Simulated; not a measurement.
# Stress against strain in KTaO$_{3}$

```
CELL_PARAMETERS angstrom
3.98830 0.00000 0.00000
0.00000 3.98830 0.00000
0.00000 0.00000 3.98830
ATOMIC_POSITIONS crystal
K 0.50000 0.50000 0.50000
Ta 0.00000 0.00000 0.00000
O 0.50000 0.00000 0.00000
O 0.00000 0.50000 0.00000
O 0.00000 0.00000 0.50000
```

Atom numbers follow the list: K1, Ta2, O3, O4, O5.

The geometry is COD entry 2102087, unchecked; take it as a test cell.

Spin–orbit coupling is left out, though it moves levels of the heavy atoms by tenths of an eV or more.

The calculation used DFT, LDA, all-electron LAPW, scalar-relativistic.

Numerical set-up: a Γ-centred 5×5×5 k mesh, Fermi–Dirac smearing of 0.01 eV, basis error target 0.5 meV/atom, no spin polarisation.

The strain is applied along the Cartesian axes of the cell as listed (the other components stay zero). Fractional coordinates are held (clamped ions).

σ is the change of stress from the unstrained cell, whose pressure is -5.53 GPa (positive in compression); in σ tension is positive, so slopes are stress–strain coefficients at that pressure.

Only quantities that a quadratic follows smoothly over the whole series are listed; rougher ones are left out.

| εxx = εyy | σzz (GPa) | σxx (GPa) |
| --- | --- | --- |
| -0.0300 | -4.74 | -18.38 |
| -0.0200 | -3.04 | -11.48 |
| -0.0100 | -1.46 | -5.38 |
| 0.0000 | 0.00 | 0.00 |
| 0.0100 | 1.35 | 4.73 |
| 0.0300 | 3.75 | 12.52 |

Fit the series and read off the stiffness at zero strain.

Least-squares fits y = p0 + p1 x + p2 x² to the rows give σzz (GPa): p1 = 141, p2 = -550; σxx (GPa): p1 = 513, p2 = -3300. So 2 C12 = 141 GPa and C11 + C12 = 513 GPa.

One run, at εxx = εyy = 0.0200, is withheld. Predict its row.

The fits give 2.61, 8.98; the run gave 2.60, 8.89.

Cost: 7 timed runs behind this (inputs of 5 atoms) needed 34 to 49 s of wall time each (median 48 s), on 2 threads of Arm Neoverse V1 or Intel Xeon Platinum 8488C (Sapphire Rapids). Launch command: `dft run input.yaml --threads 2 --pin off --max-ram 8192MiB --backend cpu --events-out ev --progress --plain --runs-dir out`. The hosts were shared, and the program was a development build.
